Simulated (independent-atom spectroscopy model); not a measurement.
**Ion backscattering of LaWClO₄**

Material: LaWClO₄, density 6.015 g/cm³ (from a DFT-relaxed cell). Calculated for a thin film: kinematic factor at the mean atomic weight, Rutherford cross section in the laboratory frame with L'Ecuyer screening, area = atoms × cross section. Energy loss, isotope splitting and nuclear resonances are left out, resolution is ideal, and atoms about as light as the ion give no peak.

Conditions: 1.5 MeV ⁴He ions, scattering angle 120°.

```
energy (keV)  assignment  relative intensity  kinematic factor  cross section (b/sr)
         695           O                 4.4            0.4635                 0.243
        1067          Cl                 5.3            0.7115                  1.16
        1376          La                59.7            0.9172                  13.1
        1405           W               100.0            0.9368                  22.0
```
